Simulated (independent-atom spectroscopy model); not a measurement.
# Ion backscattering of Tb₃Er

Material: Tb₃Er, density 8.448 g/cm³ (from a DFT-relaxed cell). Simulated ion backscattering from a thin film (Rutherford cross sections with L'Ecuyer screening, mean atomic weights, no energy loss or resonances); ideal resolution, and atoms about as light as the ion give no peak.

Input settings:

```yaml
task: "rbs"
elements: ["Tb", "Er"]
counts: [3, 1]
density: 8.448   # g/cm^3
ion: "He"
ion_energy: 2.0   # MeV
scattering_angle: 170   # deg
```

Conditions: 2 MeV ⁴He ions, scattering angle 170°.

```
energy (keV)  assignment  relative intensity  kinematic factor  cross section (b/sr)
        1810          Tb               100.0            0.9048                  5.48
        1819          Er                36.5            0.9094                  5.99
```
